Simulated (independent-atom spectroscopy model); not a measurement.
Calculated: specular X-ray reflectivity by Parratt recursion with Névot-Croce roughness and Henke factors; no beam divergence or background; θ is the grazing angle of incidence, not 2θ. Photon energy 8047.8 eV (λ = 1.5406 Å).

**Question.** A film of NbN lies on GaN (density 6.15 g/cm³, roughness 0.63 nm). What thickness, density and surface roughness give this curve?

```
θ (°)  log₁₀ R
  0.1    -0.01
 0.15    -0.02
  0.2    -0.03
 0.25    -0.04
  0.3    -0.06
 0.35    -0.12
  0.4    -0.44
 0.45    -1.31
  0.5    -1.27
 0.55    -1.76
  0.6    -2.21
 0.65    -2.07
  0.7    -2.30
 0.75    -2.88
  0.8    -2.91
 0.85    -2.80
  0.9    -3.08
 0.95    -3.72
    1    -3.63
 1.05    -3.47
  1.1    -3.74
 1.15    -4.47
  1.2    -4.41
 1.25    -4.13
  1.3    -4.33
 1.35    -5.11
  1.4    -5.32
 1.45    -4.80
  1.5    -4.90
 1.55    -5.56
  1.6    -6.61
 1.65    -5.52
  1.7    -5.48
 1.75    -5.95
  1.8    -7.58
 1.85    -6.28
  1.9    -6.08
 1.95    -6.37
    2    -7.17
 2.05    -7.00
  2.1    -6.70
 2.15    -6.85
  2.2    -7.32
 2.25    -7.54
  2.3    -7.32
 2.35    -7.37
  2.4    -7.66
 2.45    -7.94
  2.5    -7.90
 2.55    -7.92
```

**Answer.** The curve was made with thickness 20.1 nm, density 7.78 g/cm³ and roughness 0.97 nm. In a fit the fringe spacing fixes the thickness, the fringe contrast, and the critical angle where the film's is the higher one, the density, and the decay at high angle the roughness. Three successive clear minima on this grid, from 2° to 2.45°, give λ/(2Δsin θ) ≈ 20 nm without a refraction correction.
